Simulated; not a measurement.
LaN (rock salt), relaxed with r²SCAN (plane waves, PAW): a = 5.3053 Å, b = 5.3053 Å, c = 5.3053 Å, α = 90.00°, β = 90.00°, γ = 90.00°.

| Property | Result |
|---|---|
| gap (eV) | 0.20 |
| ΔH_f (eV/atom) | -1.51 |

Problem. The same phase is relaxed and computed with PBE in the same code. What are the cell and these values now?

Solution. a = b = c = 5.3107 Å, α = β = γ = 90.00°.

- gap (eV) = none
- ΔH_f (eV/atom) = -1.26

Standing as an ambient phase not checked: LaN, rock salt. All cells were relaxed under the symmetry of their starts (and spin orders); stability against distortions was not tested throughout. Scalar-relativistic: spin–orbit coupling is off unless named, which matters more the heavier the elements.

Potentials: the later of the program's two PAW sets.

The program is a plane-wave DFT code.

Formation energies count from the lowest solids of the elements computed at the same level, not from gases.
